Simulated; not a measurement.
A: SiO2 (space group Fd-3m), a = 7.4013 Å, b = 7.4013 Å, c = 7.4013 Å, α = 90.00°, β = 90.00°, γ = 90.00°
B: CsCl (CsCl type), a = b = c = 4.1403 Å, α = β = γ = 90.00°
C: Cs₂AgBiBr₆ (double-perovskite type, space group Fm-3m), a = 11.343 Å, b = 11.343 Å, c = 11.343 Å, α = 90.00°, β = 90.00°, γ = 90.00°
D: hypothetical TaGe$_{2}$ (fluorite), a = b = c = 6.230 Å, α = β = γ = 90.00°
E: GaAs (zinc blende), a = b = c = 5.6667 Å, α = β = γ = 90.00°

Scan: energy against volume (even scaling of the relaxed cell, symmetry kept). All come from one method, each on a k mesh of its own. All were relaxed with their symmetry unable to fall. Spin-orbit coupling is left out. TaGe2 is run without spin polarisation. TaGe2 was placed on the fluorite prototype; in this space group it isn't among the measured cells at hand, so it is a hypothetical phase, unless it forms under other conditions. The SiO2 cell is the idealised form of high-temperature cristobalite, with its Si–O–Si links held straight by symmetry. Real cristobalite has bent links that give way under pressure, so it is far softer than this cell.

Q: Rank these by bulk modulus (fitted) (lowest first), as r2SCAN (plane waves to 500 eV, PAW, scalar-relativistic) gives it.

A: B (18.3 GPa), C (24.4 GPa), E (72.2 GPa), D (108 GPa), A (157 GPa)

(Under strain, the slope of the energy per volume gives the stress and its curvature an elastic modulus.)
